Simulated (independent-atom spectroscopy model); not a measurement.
Simulated: angle-resolved photoelectron peak ratio of a uniform film on a substrate, with effective attenuation lengths from TPP-2M inelastic mean free paths (nominal band gaps) corrected for elastic scattering by the single-scattering albedo, Dirac-Hartree-Slater cross sections, magic-angle geometry in the dipole approximation. Angles are from the surface normal. Film ZrN (6.82 g/cm³) on MgO (3.58 g/cm³), photon energy 1486.7 eV, peaks Zr 3p3/2 (film) and Mg 1s (substrate).

Attenuation lengths: 1.67 nm for the film peak in the film, 0.437 nm for the substrate peak in the film and 0.545 nm in the substrate.

Task: The model is R = R∞·[1 − exp(−d/(L_f cos θ))]/exp(−d/(L_s cos θ)), with L_f and L_s the lengths of the film and substrate peaks in the film, and R∞ = 1.006 the ratio of the two bulk signals. How thick is the film?

```
emission angle (°)  film/substrate ratio
                 0                  52.8
                10                  56.9
                20                  72.1
                30                   111
                40                   227
```

Result: d = 1.9 nm. At normal emission 1 − exp(−d/L_f) = 0.679 and exp(−d/L_s) = 0.0129, which gives R ≈ 52.8.
